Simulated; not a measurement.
According to PBE in a plane-wave PAW code, Au₂S in the cubic phase (Pn-3m; S on 2a, Au on 4c) relaxes to a = 5.328 Å. S has 4 nearest neighbours from 2.31 Å (tetrahedral); Au has 2 nearest neighbours from 2.31 Å (linear). Its formation energy from the elements is -0.095 eV/atom, with no fitted shifts.

It is gapped at this level: 1.97 eV (direct). The valence maximum lies at Γ and the conduction minimum at Γ.

The workflow started from a Materials Project entry (that database holds measured and hypothetical structures alike); the Crystallography Open Database files this formula in space group No. 224, but the cells were not matched. Its standing as an ambient phase is unchecked. Symmetry was held in the PBE relaxation; its stability against distortions is not shown here. The references are the lowest solids computed at this level, not always the standard phases. Spin–orbit coupling is left out wherever it is not named.

Potentials: the later of the program's two PAW sets.
